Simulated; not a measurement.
Relaxing a structure of Cs

The start is a generated trial cell of Cs in the AFLOW prototype A_hR1_166_a (A10, as in Hg). A full variable-cell relaxation at zero pressure is run with PBE (plane waves to 420 eV, PAW, scalar-relativistic). The first steps use a coarse 7×7×7 k-mesh.

Starting cell:
```
Cs
1.0
    2.91920     1.68540     3.75075
   -2.91920     1.68540     3.75075
    0.00000    -3.37080     3.75075
Cs
1
Direct
  0.00000   0.00000   0.00000
```

Q: By how much does the energy per atom fall from start to end?

A: 0.04 eV/atom.

Q: How does the volume per atom move from start to end?

A: +5.2 %, from 110.72 to 116.53 Å³/atom.

Final values are on a 11×11×11 k-mesh of the relaxed cell. No spin polarisation in the result.

The run could not lose the symmetry of its start.

The relaxed structure has the type that Cs is known to take under pressure; here it was relaxed at zero pressure, from a generated start.
